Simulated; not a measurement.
Sn:
```cif
data_Sn8
_chemical_formula_sum 'Sn8'
_space_group_name_H-M_alt 'P 1'
_space_group_IT_number 1
_cell_length_a 6.87485
_cell_length_b 6.87485
_cell_length_c 6.87485
_cell_angle_alpha 110.370
_cell_angle_beta 110.370
_cell_angle_gamma 110.370
loop_
_space_group_symop_operation_xyz
  'x, y, z'
loop_
_atom_site_label
_atom_site_type_symbol
_atom_site_fract_x
_atom_site_fract_y
_atom_site_fract_z
_atom_site_occupancy
Sn1 Sn 0.06334 0.74805 0.57207 1
Sn2 Sn 0.93666 0.25195 0.42793 1
Sn3 Sn 0.57207 0.06334 0.74805 1
Sn4 Sn 0.42793 0.93666 0.25195 1
Sn5 Sn 0.74805 0.57207 0.06334 1
Sn6 Sn 0.25195 0.42793 0.93666 1
Sn7 Sn 0.72115 0.72115 0.72115 1
Sn8 Sn 0.27885 0.27885 0.27885 1
```

Relaxed with PBEsol.

Question: Decompose the optical modes at the zone centre into irreducible representations, and say which are infrared and Raman allowed.

Answer: Point group -3: Γ_opt = 4Ag + 3Au + 4Eg + 3Eu. Infrared: Au, Eu. Raman: Ag, Eg.

Question: Assign frequencies (DFPT, DFT-PBEsol with PAW potentials).

Answer: Au 10, Eu 28, Ag 34, Eg 39, Au 60, Eg 112, Ag 121, Eu 128, Ag 138, Au 145, Eg 150, Ag 156, Eg 177, Eu 177 cm⁻¹.

Space group R-3. The start of the workflow was typed in or built on a structure type; neither database checked (COD, Materials Project) lists it. It is not the phase usual at ambient conditions (space group No. 141). The PBEsol relaxation kept the symmetry of its start; its stability against distortions is not shown here. The volume moved by -18 % from the start of the relaxation. As this level gives no gap, phonon frequencies hold no LO–TO term and depend on the k-mesh and smearing (Fermi–Dirac, 0.1 eV here). Spin–orbit coupling is left out wherever it is not named.

Potentials: the earlier of the program's two PAW sets. The files were generated under PBE; for other functionals the program regenerates the frozen cores, and for LDA and PBEsol the local potential too.
